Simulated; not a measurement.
AlBAs₂, ordered on the zincblende lattice (R3m) with 4 atoms a cell, relaxed with r2SCAN, was run in a plane-wave code under altered settings. All numbers are computed, without spin polarisation but where a row says otherwise.

```
B Al As
1.0
     1.84717    1.06647    6.19099
    -1.84717    1.06647    6.19099
     0.00000   -2.13293    6.19099
B Al As
1 1 2
Direct
  0.99786 0.99786 0.99786
  0.49929 0.49929 0.49929
  0.36669 0.36669 0.36669
  0.88615 0.88615 0.88615
```

The base run's other keys:
```yaml
kpoints:
  mp_grid: { grid: [4, 4, 4] }
hamiltonian:
  xc: hse06
scf:
  occupations: { method: fixed }
  n_extra_bands: 5
```

It takes 18 iterations with 1425 plane waves at 420 eV and 13 k points, and leaves a mean stress of -0.22 GPa. The gap over this mesh is 1.386 eV. It ran on 4 threads of Arm Neoverse V2 (shared host).

Outcomes, with energy and stress as changes against the base:

| setting | outcome | ΔF (meV/atom) | Δ mean stress (GPa) | gap on the mesh (eV) | iterations | wall time |
| --- | --- | --- | --- | --- | --- | --- |
| PBE hybrid, exx coeff 0.35, omega 0.1 1/Å | converged | – | -1.1 | 2.078 | 20 | 14 s |
| PBE hybrid, exx coeff 0.05, unscreened | converged | – | +1.8 | 0.869 | 13 | 11 s |
| basis.ecutwfc: 750 | converged | -1.1 | 0.0 | 1.386 | 16 | 35 s |
| scf.mixing.ndim: 2 | converged | 0.0 | 0.0 | 1.386 | 19 | 13 s |

A dash marks a value that wasn't obtained or can't be compared. Stress is positive in compression. The base took 13 s.

- PBE hybrid, exx coeff 0.35, omega 0.1 1/Å. That is 35 % exact exchange, screened with ω = 0.1 1/Å, against HSE06's 25 % screened at 0.208 1/Å. The mean stress moves by -1.1 GPa and the gap on the mesh by +0.692 eV (to 2.078). Totals of different functionals aren't comparable. The program warns that on this mesh the truncation of the exchange isn't bounded, so part of the change can be an error of the mesh.
- PBE hybrid, exx coeff 0.05, unscreened. That is 5 % exact exchange, at all ranges, against HSE06's 25 % screened at 0.208 1/Å. The mean stress moves by +1.8 GPa and the gap on the mesh by -0.517 eV (to 0.869). Totals of different functionals aren't comparable.
- basis.ecutwfc: 750. 3417 plane waves in place of 1425. The free energy moves by -1.1 meV an atom, the mean stress by 0.0 GPa and the gap on the mesh by 0.000 eV (to 1.386). The base cutoff was converged to that degree.

Within 1 meV an atom, 0.1 GPa and 0.005 eV of the base stay: scf.mixing.ndim: 2.

The runs are scalar-relativistic, without spin-orbit coupling.

The stress of a hybrid is loosely converged in these runs.

The meshes of the hybrids are coarse, so their gaps aren't converged to the digits shown.
